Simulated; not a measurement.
GeTe in space group R3m (No. 160; Ge on 3a, Te on 3a) at seven volumes, DFT-r²SCAN with PAW potentials, shape and atoms relaxed at each. One row is withheld.

| V (Å³/atom) | P (GPa) | gap on the k-mesh (eV) |
|---|---|---|
| 25.501 | 3.82 | 0.38 |
| 26.342 | 2.25 | 0.47 |
| 27.183 | 0.99 | 0.55 |
| 28.023 | 0.00 | 0.61 |
| 28.864 | -0.75 | 0.64 |
| 29.705 | -1.31 | 0.66 |
| 30.546 | ? | ? |

### Question
Fit the shown pressures and predict the withheld one.

### Answer
P = (3/2)B₀(x^(7/2) − x^(5/2))[1 + (3/4)(B′ − 4)(x − 1)] with x = (V₀/V)^(2/3). Least squares on the six rows gives V₀ = 28.035 Å³/atom, B₀ = 28.5 GPa, B′ = 7.57. At V = 30.546, x = 0.9444 and P = -1.75 GPa. The run itself gave -1.59 GPa.

### Question
Do the same for the gap.

### Answer
A parabola in y = ln(V/V₀) gives E_g = 0.61 + (1.5)y + (-10)y² eV; at y = 0.0858 that is 0.66 eV. The run gave 0.66 eV.

The cell was relaxed with r²SCAN under the symmetry of its start; of distortions, only those at the zone centre were tested. Spin–orbit coupling is left out wherever it is not named.

Potentials: the later of the program's two PAW sets.
